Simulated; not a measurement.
Sc2H2NO2:
```yaml
crystal:
  lattice:
    - [3.19312, 0.00000, 0.00000]
    - [-1.59656, 2.76532, 0.00000]
    - [0.00000, 0.00000, 40.00000]
  atoms:
    - { symbol: H, position: [0.33333, 0.66667, 0.41474] }
    - { symbol: O, position: [0.33333, 0.66667, 0.43879] }
    - { symbol: Sc, position: [0.66667, 0.33333, 0.46930] }
    - { symbol: N, position: [0.00000, 0.00000, 0.50000] }
    - { symbol: Sc, position: [0.33333, 0.66667, 0.53070] }
    - { symbol: O, position: [0.66667, 0.33333, 0.56121] }
    - { symbol: H, position: [0.66667, 0.33333, 0.58526] }
```
The layer is periodic in x and y and isolated along z.

Relaxed with r²SCAN+D4. Special points in fractions of this cell's reciprocal vectors: Γ (0.000, 0.000, 0.000); M (0.500, 0.000, 0.000); K (0.333, 0.333, 0.000).

Q: List the band energies nearest the Fermi level at these points for DFT-r²SCAN+D4 with PAW potentials.

A: In eV from the Fermi level; about four levels below and three above (degenerate sets whole), none deeper than 8.9 eV; … stands for higher levels left out; points with the same levels are listed once.

```json
[
 {"k": "Γ", "below": "-3.57 -3.57 -0.26 -0.13", "above": "1.09 1.14 1.14"},
 {"k": "M", "below": "-5.49 -4.43 -4.05 -0.92", "above": "2.11 …"},
 {"k": "K", "below": "-6.63 -6.63 -5.13 -5.13 -4.53", "above": "1.63 1.64 1.64"}
]
```

Space group P-3m1 (M2XT2 MXene (fcc sites)-type). The layer was typed in or built on a layer type; whether it exists free-standing was not checked. Symmetry was held in the r²SCAN+D4 relaxation; whether a distortion lowers the energy is not shown. The workflow began spin-polarised and lost its moments.

Potentials: the later of the program's two PAW sets.
